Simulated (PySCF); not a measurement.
A molecule has these computed properties:

```
Item                                                                                                    Value
-------------------------------------------------------------------------------------------------  ----------
dipole moment (ωB97X/def2-TZVPD, PySCF; gas phase, geometry B3LYP-D3(BJ)/def2-TZVPD)                   1.19 D
mean static polarisability (PBE/def2-TZVPD, PySCF; gas phase, geometry B3LYP-D3(BJ)/def2-TZVPD)    53.2 bohr³
dipole moment (PBE/def2-TZVPD, PySCF; gas phase, geometry B3LYP-D3(BJ)/def2-TZVPD)                     1.13 D
highest occupied level (ωB97X/def2-TZVPD, PySCF; gas phase, geometry B3LYP-D3(BJ)/def2-TZVPD)        -9.85 eV
orbital gap (PBE/def2-TZVPD, PySCF; gas phase, geometry B3LYP-D3(BJ)/def2-TZVPD)                      5.71 eV
orbital gap (ωB97X/def2-TZVPD, PySCF; gas phase, geometry B3LYP-D3(BJ)/def2-TZVPD)                   11.11 eV
mean static polarisability (ωB97X/def2-TZVPD, PySCF; gas phase, geometry B3LYP-D3(BJ)/def2-TZVPD)  52.1 bohr³
highest occupied level (PBE/def2-TZVPD, PySCF; gas phase, geometry B3LYP-D3(BJ)/def2-TZVPD)          -6.70 eV
```

Task: To which candidate do these values belong?
(A) BiCl2+ (SMILES [Cl][Bi+][Cl])
(B) C2H6Bi (SMILES [CH3][Bi][CH3], multiplicity 2)
(C) C2H6Bi+ (SMILES [CH3][Bi+][CH3])
(D) H3Bi (SMILES [BiH3])

Result: D, H3Bi (SMILES [BiH3]). The others differ: C2H6Bi (SMILES [CH3][Bi][CH3], multiplicity 2) has dipole moment 0.05 D (PBE/def2-TZVPD, PySCF; gas phase, geometry B3LYP-D3(BJ)/def2-SVP) and mean static polarisability 83.9 bohr³ (PBE/def2-TZVPD, PySCF; gas phase, geometry B3LYP-D3(BJ)/def2-SVP); C2H6Bi+ (SMILES [CH3][Bi+][CH3]) has orbital gap 1.77 eV (PBE/def2-TZVPD, PySCF; gas phase, geometry B3LYP-D3(BJ)/def2-SVP) and highest occupied level -11.90 eV (PBE/def2-TZVPD, PySCF; gas phase, geometry B3LYP-D3(BJ)/def2-SVP); BiCl2+ (SMILES [Cl][Bi+][Cl]) has orbital gap 2.55 eV (PBE/def2-TZVPD, PySCF; gas phase, geometry B3LYP-D3(BJ)/def2-TZVP) and highest occupied level -13.26 eV (PBE/def2-TZVPD, PySCF; gas phase, geometry B3LYP-D3(BJ)/def2-TZVP).
